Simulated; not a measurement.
### Question
Each is relaxed and computed with an electronic-structure code at the PBE level (PAW). Which is the only metal?
A. BAs, NiAs type
B. BeS, NiAs type
C. AlGaAs2, P-4m2 (Pearson symbol tP8)
D. ZnS, NiAs type

### Answer
A, BAs, NiAs type. BAs: metal; ZnS: gap 0.40 eV (indirect); AlGaAs2: gap 0.90 eV (direct); BeS: gap 1.44 eV (indirect). Typed or built starts, not in the databases checked: BAs, NiAs type; ZnS, NiAs type; AlGaAs2, P-4m2 (Pearson symbol tP8). Not the usual ambient phase: BAs, NiAs type; ZnS, NiAs type; BeS, NiAs type. All cells were relaxed under the symmetry of their starts (and spin orders); stability against distortions was not tested throughout. Spin–orbit coupling is left out wherever it is not named.

Potentials: the earlier of the program's two PAW sets.
